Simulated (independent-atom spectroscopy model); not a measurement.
## Lu₂Pd₂Pb: ion backscattering

Material: Lu₂Pd₂Pb, density 12.138 g/cm³ (from a cell in the Crystallography Open Database). Calculated for a thin film: kinematic factor at the mean atomic weight, Rutherford cross section in the laboratory frame with L'Ecuyer screening, area = atoms × cross section. Energy loss, isotope splitting and nuclear resonances are left out, resolution is ideal, and atoms about as light as the ion give no peak.

Input settings:

```yaml
task: "rbs"
elements: ["Lu", "Pd", "Pb"]
counts: [2, 2, 1]
density: 12.138   # g/cm^3
ion: "He"
ion_energy: 2.3   # MeV
scattering_angle: 170   # deg
```

Conditions: 2.3 MeV ⁴He ions, scattering angle 170°.

```tsv
energy (keV)	assignment	relative intensity	kinematic factor	cross section (b/sr)
1981	Pd	42.1	0.8612	2.08
2100	Lu	100.0	0.9132	4.95
2130	Pb	66.5	0.9262	6.58
```

Question: How do the shares of the listed intensity compare with the atomic fractions?

Answer: Lu: 47.9 % of the intensity, 40.0 % of the atoms; Pb: 31.9 % of the intensity, 20.0 % of the atoms; Pd: 20.2 % of the intensity, 40.0 % of the atoms. The Rutherford cross section grows roughly as Z².
